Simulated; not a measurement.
Input file for the unnamed code:

Unnamed-code input:
```yaml
crystal:
  lattice:
    - [1.5014512015, 0.8668632553, 5.7798623102]
    - [-1.5014512015, 0.8668632553, 5.7798623102]
    - [0.0, -1.7337265107, 5.7798623102]
  atoms:
    - { symbol: Al, position: [0.8069809691, 0.8069809691, 0.8069809691] }
    - { symbol: Al, position: [0.3067445254, 0.3067445254, 0.3067445254] }
    - { symbol: O, position: [0.9718984731, 0.9718984731, 0.9718984731] }
    - { symbol: O, position: [0.4178370648, 0.4178370648, 0.4178370648] }
    - { symbol: O, position: [0.1935219676, 0.1935219676, 0.1935219676] }
kpoints:
  mp_grid: { grid: [11, 11, 11] }
hamiltonian:
  xc: r2scan
  pseudopotentials: { kind: paw }
scf:
  occupations: { method: gaussian, width: 0.01 }
relax:
  f_tol: 0.002
  max_steps: 60
  cell: { stress_tol: 0.03 }
output: { eigenvalues: true }
```

Output (shortened):

```
Relaxation: its limit of steps is 60 (relax.max_steps)
basis.fft_grid_basis auto: the FFT boxes are laid along the combinations [[1, 0, -1], [0, 1, -1], [0, 0, 1]] of the cell's own vectors, 3.003, 3.003 and 6.034 …
Pseudopotentials: kind: paw
Pseudopotential: Al, paw, valence charge 3
Pseudopotential: O, paw, valence charge 6
Functional definition: r2SCAN
Crystal: 5 atoms, lattice volume = 45.137 Å³
Basis set: ecut = 500 eV, 1167 PW (Γ), FFT grids on a1−a3, a2−a3, a3, exchange–correlation on 96×96×180 points (64 copies of the dense FFT grid, shifted against one another)
Bands: 17, of which v1, the nominal top of the filled ones, is band 12 counted from 1 (11 counted from 0)
Symmetry: 6 space group operations
Space group: R3m (ITA 160), of the structure as read, at distance tolerance 3.6e-5 Å
k-points: 146 of 1331 (time reversal used)
PAW frozen core: Al, regenerated for the run's functional
PAW frozen core: O, regenerated for the run's functional
Initial wavefunctions: pseudopotential atomic-orbital guess
Eigensolver: davidson
Functional: x = r2scan, c = r2scan; τ floored in thin density (d = 2e-4 eV/Å³)
all-band conjugate gradients solve this SCF's bands
SCF 1 converged in 8 iterations: F = -2794.780798 eV  dr2 = 3.37e-9
relax step   1: F+E_penalty+E_count = -2794.78079762 eV  Δ(F+E_penalty+E_count) = +0.000e0 eV  max|allowed force component| = 8.824e-3 eV/Å  Δτ_max = 0.0000 Å  P = -0.013 GPa  Ω = 45.137 Å³  (8 SCF iters, dr2 threshold 1.00e-7 eV, accepted)
density extrapolation: transplant  |δρ|_rms = 7.221e-2 e/Å³  SAD shift = 1.245e-4 e/Å³
Crystal: 5 atoms, lattice volume = 45.136 Å³
Initial density: handed on by an earlier stage of this run
Initial wavefunctions: those handed on with the density
SCF 2 converged in 3 iterations: F = -2794.780800 eV  dr2 = 1.01e-9
relax step   2: F+E_penalty+E_count = -2794.78079965 eV  Δ(F+E_penalty+E_count) = -2.031e-6 eV  max|allowed force component| = 7.976e-3 eV/Å  Δτ_max = 0.0001 Å  P = -0.008 GPa  Ω = 45.136 Å³  energy of the carried Pulay correction = +4.155e-7 eV  (3 SCF …
density extrapolation: transplant  |δρ|_rms = 7.221e-2 e/Å³  SAD shift = 1.197e-3 e/Å³
Crystal: 5 atoms, lattice volume = 45.137 Å³
SCF 3 converged in 5 iterations: F = -2794.780806 eV  dr2 = 1.34e-9
relax step   3: F+E_penalty+E_count = -2794.78080615 eV  Δ(F+E_penalty+E_count) = -6.496e-6 eV  max|allowed force component| = 3.490e-3 eV/Å  Δτ_max = 0.0013 Å  P = -0.016 GPa  Ω = 45.137 Å³  energy of the carried Pulay correction = -4.722e-8 eV  (5 SCF …
density extrapolation: transplant  |δρ|_rms = 7.221e-2 e/Å³  SAD shift = 3.372e-4 e/Å³
Crystal: 5 atoms, lattice volume = 45.134 Å³
SCF 4 converged in 5 iterations: F = -2794.780808 eV  dr2 = 2.18e-10
relax step   4: F+E_penalty+E_count = -2794.78080759 eV  Δ(F+E_penalty+E_count) = -1.440e-6 eV  max|allowed force component| = 6.482e-3 eV/Å  Δτ_max = 0.0003 Å  P = +0.000 GPa  Ω = 45.134 Å³  energy of the carried Pulay correction = +1.256e-6 eV  (5 SCF …
density extrapolation: transplant  |δρ|_rms = 7.221e-2 e/Å³  SAD shift = 1.473e-4 e/Å³
Crystal: 5 atoms, lattice volume = 45.134 Å³
SCF 5 converged in 4 iterations: F = -2794.780809 eV  dr2 = 1.28e-9
relax step   5: F+E_penalty+E_count = -2794.78080875 eV  Δ(F+E_penalty+E_count) = -1.164e-6 eV  max|allowed force component| = 5.278e-4 eV/Å  Δτ_max = 0.0002 Å  P = +0.003 GPa  Ω = 45.134 Å³  energy of the carried Pulay correction = +1.474e-6 eV  (4 SCF …
Crystal: 5 atoms, lattice volume = 45.134 Å³
Initial wavefunctions: pseudopotential atomic-orbital guess (no wavefunctions were taken with the density)
SCF 6 converged in 4 iterations: F = -2794.780806 eV  dr2 = 1.00e-11
relax step   6: F+E_penalty+E_count = -2794.78080638 eV  Δ(F+E_penalty+E_count) = +2.368e-6 eV  max|allowed force component| = 5.183e-4 eV/Å  Δτ_max = 0.0000 Å  P = +0.003 GPa  Ω = 45.134 Å³  stress off target by 6.58e-3 GPa  SCF on the basis re-selected at …
SCF converged after 4 iterations
Stability not checked: this state was not tested for a lower state beside it, because too few of the mixer's solves of this state at the end of the SCF gave a …
Free energy (F): -2794.780806 eV
Harris-Foulkes:  -2794.780806 eV  (|F-HF|=3.18e-12)
Internal energy: -2794.780806 eV  (E = F + TS)
E sigma→0 (E₀):  -2794.780806 eV
Fermi energy:    9.946068 eV
--- Per-component energies (eV) ---
  E_band       = 3.109866
  E_kinetic    = 594.258514
  E_local      = -1039.364642  (includes V_loc(G=0)·N_el)
  E_nonlocal   = 159.635439
  E_hartree    = 386.807538
  E_xc         = -299.777065
  E_vxc        = -388.318194  (∫ρ·V_xc dr)
  E_paw        = -1428.332808  (= ΣΔE_a)
  E_vpaw       = -120.383885  (= ΣTr[D̂ρ^β])
  E_aug_tail   = 0.003267  (compensation charges beyond the density's cutoff)
  E_vtau       = 23.664288  (kinetic-family band-sum trace: ∫τ·v_τ [+ j·A + Jᵃ·Aᵃ] dr)
  E_ewald      = -1167.795012
  E_core_change = -0.216039  (= ΣΔE_core)
  E_smearing   =  0.000000  (= −TS)
  E_closure    = 0.000000  (closes the sum)
  Σ components = -2794.780806   (vs F -2794.780806, Δ=0.00e0)
--- Forces (eV/Å), atoms counted from 1 ---
  atom   1  Al     0.00000000     0.00000000    -0.00056433
  atom   2  Al     0.00000000     0.00000000    -0.00003059
  atom   3  O      0.00000000     0.00000000    -0.00051201
  atom   4  O      0.00000000     0.00000000     0.00040960
  atom   5  O      0.00000000     0.00000000     0.00015388
  max |Σ_I F_I| component: 5.43e-4 eV/Å
--- Stress (GPa, compression-positive) ---
        0.006577       0.000000       0.000000
        0.000000       0.006577       0.000000
        0.000000       0.000000      -0.005174
  P = ⅓ Tr σ = 0.0027 GPa (0.027 kbar)
  The stress holds the Pulay correction. Without it, at fixed plane waves, as pw.x and ABINIT print it: P = -0.0721 GPa
  The stress includes an estimate of the error left by incomplete SCF convergence (largest component 0.0000 GPa).
--- Band table (eV; the first three rows and the last of 146) ---
  k-point 0: bands = ["-13.3968", "-11.6316", "-10.4814", "2.3575", "2.8943", "3.4309", "3.4309", "5.4870", "5.4870", "6.4022", "6.4022", "7.4134", "12.4788", "16.0131", "16.1551", "21.0059", "21.0059"]
  k-point 1: bands = ["-13.3140", "-11.5853", "-10.4491", "2.1201", "2.8361", "3.3792", "3.4562", "5.3410", "5.3871", "6.0872", "6.4072", "7.2980", "12.9509", "16.2515", "16.4080", "20.6675", "21.2724"]
  k-point 2: bands = ["-13.0809", "-11.4546", "-10.3708", "1.5750", "2.5888", "3.2454", "3.4343", "4.8430", "5.1462", "5.6867", "6.3977", "7.0094", "13.9659", "16.5481", "17.1685", "20.0351", "20.7254"]
  k-point 145: bands = ["-13.0961", "-12.1393", "-10.0654", "1.4095", "3.0529", "3.3609", "4.8045", "5.0644", "5.4777", "5.8973", "6.3320", "6.5791", "14.0939", "15.0020", "16.3941", "20.6743", "21.1790"]
  band table: 17 of 17 bands, residual norms ≤ 1.0e-3 eV
--- Relaxed structure (5 steps of the walk, 5 accepted, 1 SCFs on fresh bases) ---
  F+E_penalty+E_count = -2794.78080638 eV   max|allowed force component| = 5.183e-4 eV/Å   (the final SCF, on the basis selected at the relaxed cell)
to start a new deck from the relaxed geometry:
  cell:  # Å, volume = 45.1336 Å³
    - [1.5013893522860287, 0.8668275466841094, 5.779934035301243]
    - [-1.5013893522860287, 0.8668275466841094, 5.779934035301243]
    - [0.0, -1.7336550934182196, 5.779934035293744]
  atoms:
    - { symbol: Al, position: [0.8069486529671177, 0.8069486529671177, 0.8069486529671176] }
    - { symbol: Al, position: [0.30667808254347007, 0.30667808254347007, 0.30667808254347007] }
    - { symbol: O, position: [0.9719453229764566, 0.9719453229764566, 0.9719453229764565] }
    - { symbol: O, position: [0.41786351237547215, 0.41786351237547215, 0.4178635123754721] }
    - { symbol: O, position: [0.19354742913748357, 0.19354742913748357, 0.19354742913748352] }
```

Cost: very roughly 110 core-seconds on shared cores.

The workflow started from a Materials Project entry (that database holds measured and hypothetical structures alike); the Crystallography Open Database copy checked does not list it. It is not the phase usual at ambient conditions (space group No. 167). The r²SCAN relaxation kept the symmetry of its start; whether a distortion lowers the energy is not shown.

Potentials: the later of the program's two PAW sets.

The unnamed code is a plane-wave DFT program.
